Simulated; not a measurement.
LiTaS2:
```xyz
8
Lattice="3.3125 0.0000 0.0000 -1.6562 2.8687 0.0000 0.0000 0.0000 12.6390" Properties=species:S:1:pos:R:3 pbc="T T T"
S      0.0000     1.9125     7.8998
Ta     0.0000     0.0000     9.4793
S      0.0000     1.9125    11.0587
Li     0.0000     0.0000     0.0000
S      1.6562     0.9562     1.5803
Ta     0.0000     0.0000     3.1598
S      1.6562     0.9562     4.7392
Li     0.0000     0.0000     6.3195
```

Relaxed with PBE+D3(BJ). Special points in fractions of this cell's reciprocal vectors: Γ (0.000, 0.000, 0.000); M (0.500, 0.000, 0.000); K (0.333, 0.333, 0.000); A (0.000, 0.000, 0.500); L (0.500, 0.000, 0.500); H (0.333, 0.333, 0.500).

Problem. List the band energies nearest the valence-band maximum at these points for plane-wave PAW PBE+D3(BJ) with spin–orbit coupling.

Solution. In eV from the valence-band maximum; about four levels below and three above (degenerate sets whole), none deeper than 8.9 eV; points with the same levels are listed once.

```tsv
k	below	above
Γ	-1.11 -1.11 0.00 0.00	1.56 1.56 1.59 1.59
M	-1.96 -1.96 -1.51 -1.51	2.27 2.27 2.46 2.46
K	-0.58 -0.58 -0.32 -0.32	1.37 1.37 1.43 1.43
A	-0.39 -0.39 -0.39 -0.39	1.57 1.57 1.57 1.57
L	-1.66 -1.66 -1.66 -1.66	2.22 2.22 2.22 2.22
H	-0.55 -0.55 -0.28 -0.28	1.31 1.31 1.43 1.43
```

Space group P6_3/mmc. The cell is a constructed one: a structure type filled with these elements; the Crystallography Open Database copy checked does not list it. Its standing as an ambient phase is unchecked. Symmetry was held in the PBE+D3(BJ) relaxation; of distortions, only those at the zone centre were tested. No spin polarisation was allowed.

Potentials: the later of the program's two PAW sets.
